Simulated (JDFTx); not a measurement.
An input for JDFTx (a modified build) (Mo2N(101), CANDLE, water, 1 M NaF; bohr, hartree) and the course of its log:

```
lattice \
  8.0418618042 -4.0209309021 0.0000000000 \
  0.0000000000 8.5202990928 0.0000000000 \
  0.0000000000 0.0000000000 42.8967830290
coords-type Lattice
ion Mo 0.4435949361 0.8871898721 -0.1364090118 0
ion Mo 0.7708435888 0.5416871775 -0.1015960306 0
ion Mo 0.0471950180 0.0943900359 -0.0598251030 0
ion Mo 0.3528730080 0.7057460159 -0.0185048580 0
ion Mo 0.6788226700 0.3576453399 0.0185048580 0
ion Mo 0.9845006600 0.9690013199 0.0598251030 0
ion Mo 0.2608520892 0.5217041783 0.1015960306 0
ion Mo 0.5881007419 0.1762014837 0.1364090118 0
ion N 0.2372024302 0.4744048603 -0.1079015601 0
ion N 0.5573308540 0.1146617079 -0.0619803670 0
ion N 0.4743648240 0.9487296479 0.0619803670 0
ion N 0.7944932478 0.5889864955 0.1079015601 0
ion-species pseudo/mo_pbe_v1.upf
ion-species pseudo/n_pbe_v1.2.upf
elec-cutoff 20 100
elec-ex-corr gga-PBE
coulomb-interaction Slab 001
coulomb-truncation-embed 0 0 0
kpoint-folding 6 6 1
elec-smearing Fermi 0.01
elec-n-bands 85
target-mu -0.102531
electronic-scf nIterations 100 energyDiffThreshold 1e-07
fluid LinearPCM
pcm-variant CANDLE
fluid-solvent H2O
fluid-cation Na+ 1
fluid-anion F- 1
fluid-minimize nIterations 400 knormThreshold 1e-12
wavefunction read f0.wfns
elec-initial-eigenvals f0.eigenvals
elec-initial-fillings read f0.fillings
fluid-initial-state f0.fluidState
dump-name f0_u0.$VAR
dump End State Ecomponents EigStats BandEigs Forces ElecDensity IonicPositions Fillings Kpoints Dtot FluidDebug BoundCharge FluidDensity
```

```
[one cycle in 5 is shown, and the last three; fluid-solver lines are left out]
	FillingsUpdate:  mu: -0.102531000  nElectrons: 137.071391
SCF: Cycle:  0   G: -571.571932072448135   dG: +2.339e+00   |Residual|: 2.250e-01   |deigs|: 9.844e-06
	FillingsUpdate:  mu: -0.102531000  nElectrons: 135.694037
SCF: Cycle:  5   G: -572.832109143360640   dG: +8.470e-01   |Residual|: 1.517e-01   |deigs|: 6.578e-03
	FillingsUpdate:  mu: -0.102531000  nElectrons: 143.128313
SCF: Cycle: 10   G: -561.391801664300829   dG: +5.371e-01   |Residual|: 5.092e-01   |deigs|: 7.493e-04
	FillingsUpdate:  mu: -0.102531000  nElectrons: 149.104434
SCF: Cycle: 15   G: -542.647588140301082   dG: +1.971e+01   |Residual|: 7.926e-01   |deigs|: 1.849e-02
	FillingsUpdate:  mu: -0.102531000  nElectrons: 148.282811
SCF: Cycle: 20   G: -545.436889877134149   dG: -9.491e+00   |Residual|: 7.556e-01   |deigs|: 6.757e-03
	FillingsUpdate:  mu: -0.102531000  nElectrons: 133.418358
SCF: Cycle: 25   G: -573.715447697730269   dG: -7.270e-02   |Residual|: 7.355e-02   |deigs|: 9.524e-04
	FillingsUpdate:  mu: -0.102531000  nElectrons: 132.453893
SCF: Cycle: 30   G: -573.892104616908341   dG: -2.589e-03   |Residual|: 3.129e-02   |deigs|: 3.601e-04
	FillingsUpdate:  mu: -0.102531000  nElectrons: 135.073550
SCF: Cycle: 35   G: -573.041811020843170   dG: +1.818e-02   |Residual|: 1.332e-01   |deigs|: 4.324e-04
	FillingsUpdate:  mu: -0.102531000  nElectrons: 135.749996
SCF: Cycle: 40   G: -572.505448098096736   dG: +3.289e-01   |Residual|: 1.716e-01   |deigs|: 1.894e-03
	FillingsUpdate:  mu: -0.102531000  nElectrons: 132.956130
SCF: Cycle: 45   G: -573.870866524028088   dG: +2.603e-02   |Residual|: 3.684e-02   |deigs|: 1.254e-03
	FillingsUpdate:  mu: -0.102531000  nElectrons: 131.724252
SCF: Cycle: 50   G: -573.898233948425172   dG: +6.675e-03   |Residual|: 2.292e-02   |deigs|: 2.161e-03
	FillingsUpdate:  mu: -0.102531000  nElectrons: 135.723827
SCF: Cycle: 55   G: -572.332021009591358   dG: -1.620e-02   |Residual|: 1.765e-01   |deigs|: 2.270e-04
	FillingsUpdate:  mu: -0.102531000  nElectrons: 135.788224
SCF: Cycle: 60   G: -572.571950378389829   dG: +5.811e-01   |Residual|: 1.657e-01   |deigs|: 3.538e-03
	FillingsUpdate:  mu: -0.102531000  nElectrons: 131.844381
SCF: Cycle: 65   G: -573.873462370298739   dG: -5.316e-01   |Residual|: 4.858e-02   |deigs|: 9.039e-03
	FillingsUpdate:  mu: -0.102531000  nElectrons: 128.762945
SCF: Cycle: 70   G: -572.548546815981240   dG: +2.013e-01   |Residual|: 1.566e-01   |deigs|: 1.122e-03
	FillingsUpdate:  mu: -0.102531000  nElectrons: 139.193380
SCF: Cycle: 75   G: -567.957218987505371   dG: -5.578e-01   |Residual|: 3.491e-01   |deigs|: 1.574e-03
	FillingsUpdate:  mu: -0.102531000  nElectrons: 138.204496
SCF: Cycle: 80   G: -569.340066615871933   dG: +6.821e-01   |Residual|: 3.026e-01   |deigs|: 1.677e-03
	FillingsUpdate:  mu: -0.102531000  nElectrons: 133.264803
SCF: Cycle: 85   G: -573.793737968381265   dG: -1.394e-02   |Residual|: 5.325e-02   |deigs|: 1.672e-03
	FillingsUpdate:  mu: -0.102531000  nElectrons: 134.222819
SCF: Cycle: 90   G: -573.342519311219576   dG: +8.350e-02   |Residual|: 1.074e-01   |deigs|: 8.292e-04
	FillingsUpdate:  mu: -0.102531000  nElectrons: 132.368431
SCF: Cycle: 95   G: -573.899564797194444   dG: -3.944e+00   |Residual|: 2.717e-02   |deigs|: 2.233e-02
	FillingsUpdate:  mu: -0.102531000  nElectrons: 132.194440
SCF: Cycle: 97   G: -573.900685345671263   dG: -5.199e-03   |Residual|: 2.479e-02   |deigs|: 1.067e-03
	FillingsUpdate:  mu: -0.102531000  nElectrons: 134.122110
SCF: Cycle: 98   G: -573.552398445085487   dG: +3.483e-01   |Residual|: 8.760e-02   |deigs|: 7.266e-03
	FillingsUpdate:  mu: -0.102531000  nElectrons: 138.023101
SCF: Cycle: 99   G: -570.268216079040485   dG: +3.284e+00   |Residual|: 2.782e-01   |deigs|: 1.493e-02
SCF: None of the convergence criteria satisfied after 100 iterations.
IonicMinimize: Iter:   0  G: -570.268216079040485  |grad|_K:  0.000e+00
IonicMinimize: Converged (|grad|_K<1.000000e-04).
```

This run gave no converged result. The electronic loop ended without meeting its threshold, so the last energy, electron count and forces aren't results.
